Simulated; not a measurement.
A run. Input:

Input:
```yaml
crystal:
  lattice:
    - [-6.8154837547, 6.8154837547, 2.9966416028]
    - [6.8154837547, -6.8154837547, 2.9966416028]
    - [6.8154837547, 6.8154837547, -2.9966416028]
  atoms:
    - { symbol: Nb, position: [0.2267200708, 0.7119015716, 0.7401266581] }
    - { symbol: Nb, position: [0.4619015716, 0.2217749135, 0.9851815008] }
    - { symbol: Nb, position: [0.9717749135, 0.4865934127, 0.2598733419] }
    - { symbol: Nb, position: [0.2365934127, 0.4767200708, 0.0148184992] }
    - { symbol: Nb, position: [0.5232799292, 0.5380984284, 0.7598733419] }
    - { symbol: Nb, position: [0.2880984284, 0.0282250865, 0.5148184992] }
    - { symbol: Nb, position: [0.7782250865, 0.7634065873, 0.2401266581] }
    - { symbol: Nb, position: [0.5134065873, 0.7732799292, 0.4851815008] }
    - { symbol: Nb, position: [0.7781443406, 0.286182137, 0.7572449484] }
    - { symbol: Nb, position: [0.036182137, 0.7789371886, 0.0080377964] }
    - { symbol: Nb, position: [0.5289371886, 0.0208993922, 0.2427550516] }
    - { symbol: Nb, position: [0.7708993922, 0.0281443406, 0.9919622036] }
    - { symbol: Nb, position: [0.9718556594, 0.963817863, 0.7427550516] }
    - { symbol: Nb, position: [0.713817863, 0.4710628114, 0.4919622036] }
    - { symbol: Nb, position: [0.2210628114, 0.2291006078, 0.2572449484] }
    - { symbol: Nb, position: [0.9791006078, 0.2218556594, 0.5080377964] }
    - { symbol: O, position: [0.7485733125, 0.3973917466, 0.8980008589] }
    - { symbol: O, position: [0.1473917466, 0.7493908877, 0.1488184341] }
    - { symbol: O, position: [0.4993908877, 0.8505724536, 0.1019991411] }
    - { symbol: O, position: [0.6005724536, 0.9985733125, 0.8511815659] }
    - { symbol: O, position: [0.0014266875, 0.8526082534, 0.6019991411] }
    - { symbol: O, position: [0.6026082534, 0.5006091123, 0.3511815659] }
    - { symbol: O, position: [0.2506091123, 0.3994275464, 0.3980008589] }
    - { symbol: O, position: [0.1494275464, 0.2514266875, 0.6488184341] }
    - { symbol: O, position: [0.2559984957, 0.892667417, 0.888626739] }
    - { symbol: O, position: [0.642667417, 0.254040678, 0.1366689212] }
    - { symbol: O, position: [0.004040678, 0.3673717567, 0.111373261] }
    - { symbol: O, position: [0.1173717567, 0.5059984957, 0.8633310788] }
    - { symbol: O, position: [0.4940015043, 0.357332583, 0.611373261] }
    - { symbol: O, position: [0.107332583, 0.995959322, 0.3633310788] }
    - { symbol: O, position: [0.745959322, 0.8826282433, 0.388626739] }
    - { symbol: O, position: [0.6326282433, 0.7440015043, 0.6366689212] }
    - { symbol: O, position: [0.7444054186, 0.5893692735, 0.0990735803] }
    - { symbol: O, position: [0.3393692735, 0.7402956932, 0.344963855] }
    - { symbol: O, position: [0.4902956932, 0.6453318383, 0.9009264197] }
    - { symbol: O, position: [0.3953318383, 0.9944054186, 0.655036145] }
    - { symbol: O, position: [0.0055945814, 0.6606307265, 0.4009264197] }
    - { symbol: O, position: [0.4106307265, 0.5097043068, 0.155036145] }
    - { symbol: O, position: [0.2597043068, 0.6046681617, 0.5990735803] }
    - { symbol: O, position: [0.3546681617, 0.2555945814, 0.844963855] }
    - { symbol: O, position: [0.2661092857, 0.1298138194, 0.1094032476] }
    - { symbol: O, position: [0.8798138194, 0.2704105718, 0.3637045338] }
    - { symbol: O, position: [0.0204105718, 0.156706038, 0.8905967524] }
    - { symbol: O, position: [0.906706038, 0.5161092857, 0.6362954662] }
    - { symbol: O, position: [0.4838907143, 0.1201861806, 0.3905967524] }
    - { symbol: O, position: [0.8701861806, 0.9795894282, 0.1362954662] }
    - { symbol: O, position: [0.7295894282, 0.093293962, 0.6094032476] }
    - { symbol: O, position: [0.843293962, 0.7338907143, 0.8637045338] }
kpoints:
  mp_grid: { grid: [5, 5, 5] }
basis: { xc_grid: 2 }
hamiltonian:
  xc: pbesol
  pseudopotentials: { paw: { folder: ./paw }, kind: paw }
scf:
  occupations: { method: gaussian, width: 0.01 }
relax:
  f_tol: 0.002
  max_steps: 60
  cell: { stress_tol: 0.03 }
output: { eigenvalues: true }
```

Output (shortened):

```
Pseudopotential: Nb, paw, valence charge 13
Pseudopotential: O, paw, valence charge 6
Functional definition: PBEsol
Crystal: 48 atoms, lattice volume = 556.786 Å³
Basis set: ecut = 420 eV, 10823 PW (Γ), exchange–correlation on 144×144×144 points (8 copies of the dense FFT grid, shifted against one another)
Bands: 248, of which v1, the nominal top of the filled ones, is band 200 counted from 1 (199 counted from 0)
Symmetry: 8 space group operations
Space group: I41/a (ITA 88), of the structure as read, at distance tolerance 8.2e-5 Å
k-points: 21 of 125
SCF 1 converged in 9 iterations: F = -89918.304979 eV  dr2 = 2.17e-8
relax step   1: F+E_penalty+E_count = -89918.30497906 eV  Δ(F+E_penalty+E_count) = +0.000e0 eV  max|allowed force component| = 2.533e-3 eV/Å  Δτ_max = 0.0000 Å  P = -0.004 GPa  Ω = 556.786 Å³  (9 SCF iters, dr2 threshold 1.00e-7 eV, accepted)
Crystal: 48 atoms, lattice volume = 556.769 Å³
SCF 2 converged in 7 iterations: F = -89918.305034 eV  dr2 = 3.09e-11
relax step   2: F+E_penalty+E_count = -89918.30503400 eV  Δ(F+E_penalty+E_count) = -5.494e-5 eV  max|allowed force component| = 1.353e-3 eV/Å  Δτ_max = 0.0004 Å  P = +0.001 GPa  Ω = 556.769 Å³  energy of the carried Pulay correction = +4.328e-5 eV  (7 SCF …
Crystal: 48 atoms, lattice volume = 556.769 Å³
SCF 3 converged in 3 iterations: F = -89918.304999 eV  dr2 = 8.36e-11
relax step   3: F+E_penalty+E_count = -89918.30499941 eV  Δ(F+E_penalty+E_count) = +3.459e-5 eV  max|allowed force component| = 1.353e-3 eV/Å  Δτ_max = 0.0000 Å  P = +0.001 GPa  Ω = 556.769 Å³  stress off target by 3.20e-3 GPa  SCF on the basis re-selected at …
SCF converged after 3 iterations
Stability not checked: this state was not tested for a lower state beside it, because too few of the mixer's solves of this state at the end of the SCF gave a …
Free energy (F): -89918.304999 eV
Harris-Foulkes:  -89918.304999 eV  (|F-HF|=0.00e0)
Internal energy: -89918.304999 eV  (E = F + TS)
E sigma→0 (E₀):  -89918.304999 eV
Fermi energy:    12.695552 eV
--- Per-component energies (eV) ---
  E_band       = -2078.722156
  E_kinetic    = 11355.626984
  E_local      = -23702.800774  (includes V_loc(G=0)·N_el)
  E_nonlocal   = 3177.093156
  E_hartree    = 8227.377879
  E_xc         = -4895.962922
  E_vxc        = -6103.509162  (∫ρ·V_xc dr)
  E_paw        = -53425.745409  (= ΣΔE_a)
  E_vpaw       = -3259.913561  (= ΣTr[D̂ρ^β])
  E_aug_tail   = 0.025311  (compensation charges beyond the density's cutoff)
  E_ewald      = -30658.067790
  E_core_change = 4.148565  (= ΣΔE_core)
  E_smearing   =  0.000000  (= −TS)
  E_closure    = 0.000000  (closes the sum)
  Σ components = -89918.304999   (vs F -89918.304999, Δ=0.00e0)
--- Forces (eV/Å), atoms counted from 1 ---
  atom   1  Nb    -0.00037137    -0.00100652     0.00055062
  atom   2  Nb     0.00100652    -0.00037137     0.00055062
  atom   3  Nb     0.00037137     0.00100652     0.00055062
  atom   4  Nb    -0.00100652     0.00037137     0.00055062
  atom   5  Nb     0.00037137     0.00100652    -0.00055062
  atom   6  Nb    -0.00100652     0.00037137    -0.00055062
  atom   7  Nb    -0.00037137    -0.00100652    -0.00055062
  atom   8  Nb     0.00100652    -0.00037137    -0.00055062
  atom   9  Nb     0.00057165    -0.00055247    -0.00098184
  atom  10  Nb     0.00055247     0.00057165    -0.00098184
  atom  11  Nb    -0.00057165     0.00055247    -0.00098184
  atom  12  Nb    -0.00055247    -0.00057165    -0.00098184
  atom  13  Nb    -0.00057165     0.00055247     0.00098184
  atom  14  Nb    -0.00055247    -0.00057165     0.00098184
  atom  15  Nb     0.00057165    -0.00055247     0.00098184
  atom  16  Nb     0.00055247     0.00057165     0.00098184
  atom  17  O     -0.00067630     0.00092967     0.00065316
  atom  18  O     -0.00092967    -0.00067630     0.00065316
  atom  19  O      0.00067630    -0.00092967     0.00065316
  atom  20  O      0.00092967     0.00067630     0.00065316
  atom  21  O      0.00067630    -0.00092967    -0.00065316
  atom  22  O      0.00092967     0.00067630    -0.00065316
  atom  23  O     -0.00067630     0.00092967    -0.00065316
  atom  24  O     -0.00092967    -0.00067630    -0.00065316
  atom  25  O     -0.00023710    -0.00023891    -0.00052013
  atom  26  O      0.00023891    -0.00023710    -0.00052013
  atom  27  O      0.00023710     0.00023891    -0.00052013
  atom  28  O     -0.00023891     0.00023710    -0.00052013
  atom  29  O      0.00023710     0.00023891     0.00052013
  atom  30  O     -0.00023891     0.00023710     0.00052013
  atom  31  O     -0.00023710    -0.00023891     0.00052013
  atom  32  O      0.00023891    -0.00023710     0.00052013
  atom  33  O      0.00057869    -0.00025076    -0.00007734
  atom  34  O      0.00025076     0.00057869    -0.00007734
  atom  35  O     -0.00057869     0.00025076    -0.00007734
  atom  36  O     -0.00025076    -0.00057869    -0.00007734
  atom  37  O     -0.00057869     0.00025076     0.00007734
  atom  38  O     -0.00025076    -0.00057869     0.00007734
  atom  39  O      0.00057869    -0.00025076     0.00007734
  atom  40  O      0.00025076     0.00057869     0.00007734
  atom  41  O     -0.00135305    -0.00010452     0.00005319
  atom  42  O      0.00010452    -0.00135305     0.00005319
  atom  43  O      0.00135305     0.00010452     0.00005319
  atom  44  O     -0.00010452     0.00135305     0.00005319
  atom  45  O      0.00135305     0.00010452    -0.00005319
  atom  46  O     -0.00010452     0.00135305    -0.00005319
  atom  47  O     -0.00135305    -0.00010452    -0.00005319
  atom  48  O      0.00010452    -0.00135305    -0.00005319
  max |Σ_I F_I| component: 2.49e-18 eV/Å
--- Stress (GPa, compression-positive) ---
       -0.000199       0.000000       0.000000
        0.000000      -0.000199       0.000000
        0.000000       0.000000       0.003202
  P = ⅓ Tr σ = 0.0009 GPa (0.009 kbar)
--- Band table (eV; the first three rows and the last of 21) ---
  k-point 0: bands = ["-43.4960", "-43.4850", "-43.4844", "-43.4844", "-43.4844", "-43.4844", "-43.4839", "-43.4729", "-43.3521", "-43.3519", "-43.3518", "-43.3518", "-43.3518", "-43.3518", "-43.3518", "-43.3516", "-20.1805", "-20.1634", "-20.1634", …
  k-point 1: bands = ["-43.4954", "-43.4880", "-43.4844", "-43.4844", "-43.4844", "-43.4844", "-43.4808", "-43.4735", "-43.3521", "-43.3519", "-43.3518", "-43.3518", "-43.3518", "-43.3518", "-43.3517", "-43.3516", "-20.1766", "-20.1600", "-20.1599", …
  k-point 2: bands = ["-43.4938", "-43.4912", "-43.4844", "-43.4844", "-43.4844", "-43.4844", "-43.4776", "-43.4751", "-43.3520", "-43.3520", "-43.3518", "-43.3518", "-43.3518", "-43.3518", "-43.3517", "-43.3516", "-20.1655", "-20.1504", "-20.1504", …
  k-point 20: bands = ["-43.4920", "-43.4902", "-43.4896", "-43.4884", "-43.4804", "-43.4792", "-43.4787", "-43.4769", "-43.3520", "-43.3520", "-43.3519", "-43.3519", "-43.3517", "-43.3517", "-43.3517", "-43.3517", "-20.1681", "-20.1655", "-20.1636", …
--- Relaxed structure (2 steps of the walk, 2 accepted, 1 SCFs on fresh bases) ---
  F+E_penalty+E_count = -89918.30499941 eV   max|allowed force component| = 1.353e-3 eV/Å   (the final SCF, on the basis selected at the relaxed cell)
  cell:  # Å, volume = 556.7690 Å³
    - [-6.815407939018747, 6.815407939018747, 2.996617968593569]
    - [6.815407939018747, -6.815407939018747, 2.996617968593569]
    - [6.815407939018747, 6.815407939018747, -2.996617968593569]
  atoms:
    - { symbol: Nb, position: [0.2267176543154404, 0.7118984255377218, 0.7401277281790666] }
    - { symbol: Nb, position: [0.4618984255377218, 0.2217706973586553, 0.9851807712222813] }
    - { symbol: Nb, position: [0.9717706973586553, 0.48658992613637403, 0.25987227182093364] }
    - { symbol: Nb, position: [0.23658992613637403, 0.4767176543154404, 0.014819228777718796] }
    - { symbol: Nb, position: [0.5232823456845597, 0.5381015744622785, 0.7598722718209338] }
    - { symbol: Nb, position: [0.28810157446227846, 0.028229302641344753, 0.5148192287777189] }
    - { symbol: Nb, position: [0.7782293026413448, 0.763410073863626, 0.24012772817906639] }
    - { symbol: Nb, position: [0.5134100738636261, 0.7732823456845598, 0.48518077122228126] }
    - { symbol: Nb, position: [0.7781532915597741, 0.2862123630818767, 0.757243412529252] }
    - { symbol: Nb, position: [0.03621236308187664, 0.7789689505526249, 0.008059071522102612] }
    - { symbol: Nb, position: [0.5289689505526248, 0.020909879030522133, 0.24275658747074816] }
    - { symbol: Nb, position: [0.7709098790305222, 0.028153291559773974, 0.9919409284778975] }
    - { symbol: Nb, position: [0.9718467084402262, 0.9637876369181235, 0.7427565874707482] }
    - { symbol: Nb, position: [0.7137876369181235, 0.47103104944737517, 0.4919409284778974] }
    - { symbol: Nb, position: [0.22103104944737523, 0.22909012096947787, 0.2572434125292518] }
    - { symbol: Nb, position: [0.9790901209694778, 0.22184670844022605, 0.5080590715221027] }
    - { symbol: O, position: [0.7486266521168267, 0.3974468062480887, 0.8980236754217145] }
    - { symbol: O, position: [0.1474468062480888, 0.7494231308263744, 0.14882015413126204] }
    - { symbol: O, position: [0.4994231308263744, 0.8506029766951123, 0.10197632457828561] }
    - { symbol: O, position: [0.6006029766951124, 0.9986266521168268, 0.8511798458687381] }
    - { symbol: O, position: [0.0013733478831732676, 0.8525531937519113, 0.6019763245782856] }
    - { symbol: O, position: [0.6025531937519113, 0.5005768691736258, 0.351179845868738] }
    - { symbol: O, position: [0.25057686917362565, 0.3993970233048877, 0.3980236754217144] }
    - { symbol: O, position: [0.14939702330488763, 0.2513733478831733, 0.648820154131262] }
    - { symbol: O, position: [0.25595863750308495, 0.8926539137543194, 0.8885966556662532] }
    - { symbol: O, position: [0.642653913754319, 0.2540572580880661, 0.1366952762512342] }
    - { symbol: O, position: [0.0040572580880660625, 0.3673619818368319, 0.11140334433374707] }
    - { symbol: O, position: [0.11736198183683182, 0.5059586375030849, 0.863304723748766] }
    - { symbol: O, position: [0.4940413624969151, 0.35734608624568104, 0.611403344333747] }
    - { symbol: O, position: [0.10734608624568104, 0.9959427419119342, 0.36330472374876593] }
    - { symbol: O, position: [0.745942741911934, 0.8826380181631682, 0.3885966556662529] }
    - { symbol: O, position: [0.6326380181631682, 0.7440413624969152, 0.6366952762512341] }
    - { symbol: O, position: [0.7443806498039167, 0.5893503466518285, 0.09907116775384556] }
    - { symbol: O, position: [0.3393503466518284, 0.740279178897983, 0.3449696968479118] }
    - { symbol: O, position: [0.49027917889798306, 0.6453094820500712, 0.9009288322461546] }
    - { symbol: O, position: [0.3953094820500713, 0.9943806498039169, 0.6550303031520883] }
    - { symbol: O, position: [0.005619350196083228, 0.6606496533481715, 0.4009288322461544] }
    - { symbol: O, position: [0.41064965334817155, 0.5097208211020171, 0.1550303031520883] }
    - { symbol: O, position: [0.2597208211020171, 0.6046905179499288, 0.5990711677538456] }
    - { symbol: O, position: [0.3546905179499288, 0.25561935019608334, 0.8449696968479119] }
    - { symbol: O, position: [0.2661348381355982, 0.12984189939510518, 0.10941929620016717] }
    - { symbol: O, position: [0.8798418993951052, 0.27042260319493794, 0.363707061259507] }
    - { symbol: O, position: [0.02042260319493805, 0.15671554193543108, 0.890580703799833] }
    - { symbol: O, position: [0.9067155419354311, 0.5161348381355982, 0.636292938740493] }
    - { symbol: O, position: [0.4838651618644019, 0.12015810060489479, 0.3905807037998329] }
    - { symbol: O, position: [0.8701581006048951, 0.9795773968050621, 0.13629293874049297] }
    - { symbol: O, position: [0.729577396805062, 0.09328445806456896, 0.6094192962001672] }
    - { symbol: O, position: [0.8432844580645691, 0.7338651618644021, 0.8637070612595071] }
```

Cost: about 13 core-minutes (a rough figure) on shared cores.

Space group I4_1/a. The first step of the workflow began from a Materials Project structure, measured or hypothetical; the Crystallography Open Database files this formula in space group No. 88, but the cells were not matched. Its standing as an ambient phase is unchecked. The cell was relaxed with PBEsol under the symmetry of its start; whether a distortion lowers the energy is not shown. The run is not spin-polarised. Spin–orbit coupling is left out wherever it is not named.

Potentials: the earlier of the program's two PAW sets. The files were generated under PBE; for other functionals the program regenerates the frozen cores, and for LDA and PBEsol the local potential too.

The program is a plane-wave DFT code.
